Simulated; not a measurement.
Relaxed hypothetical HfO$_{2}$ (CdI2 type):

```
CELL_PARAMETERS angstrom
      6.50467     0.00000     0.00000
     -1.62617     2.81661     0.00000
      0.00000     0.00000     5.66184
ATOMIC_POSITIONS crystal
  Hf 0.00000 0.00000 0.00000
  Hf 0.50000 0.00000 0.00000
  O  0.16667 0.66667 0.17136
  O  0.66667 0.66667 0.17136
  O  0.33333 0.33333 0.82864
  O  0.83333 0.33333 0.82864
```

The atoms are displaced by Q × the pattern below (from a DFPT mode at M = (0.5, 0.0, 0.0), largest move 1; Q in Å), at fixed cell. (q is in reciprocal vectors of the primitive cell; the cell shown is doubled to hold the pattern.)

```tsv
atom	x	y	z
Hf1	-0.046	-0.026	-0.011
Hf2	0.046	0.026	0.011
O3	-0.455	-0.263	0.851
O4	0.455	0.263	-0.851
O5	0.455	0.263	-0.851
O6	-0.455	-0.263	0.851
```

These are PBE (plane waves to 420 eV, PAW, scalar-relativistic) values and carry that method's errors. k mesh 6×12×6 (Γ-centred), Fermi-Dirac smearing 0.05 eV. HfO2 is run without spin polarisation. HfO2 was placed on the CdI2 prototype; in this space group it isn't among the measured cells at hand, so it is a hypothetical phase, unless it forms under other conditions; at ambient conditions bulk HfO2 is monoclinic (space group No. 14), and the cubic fluorite phase (No. 225) forms at high temperature. HfO2 was relaxed with its symmetry unable to fall. Spin-orbit coupling is left out, though Hf is heavy. The PAW data are the program's earlier set.

At one point of the scan the forces (eV/Å) are:

```csv
atom,Fx,Fy,Fz
Hf1,-0.493,-0.285,-0.109
Hf2,0.493,0.285,0.109
O3,-0.509,-0.294,0.859
O4,0.363,0.210,-0.754
O5,0.509,0.294,-0.859
O6,-0.363,-0.210,0.754
```

Problem. Which point is it?
A) Q = -0.083 Å
B) Q = -0.050 Å
C) Q = -0.067 Å
D) Q = -0.017 Å

Solution. C, Q = -0.067 Å

(For displaced atoms, the force is minus the slope of the energy, and its curvature is a force constant, which sets phonon frequencies.)
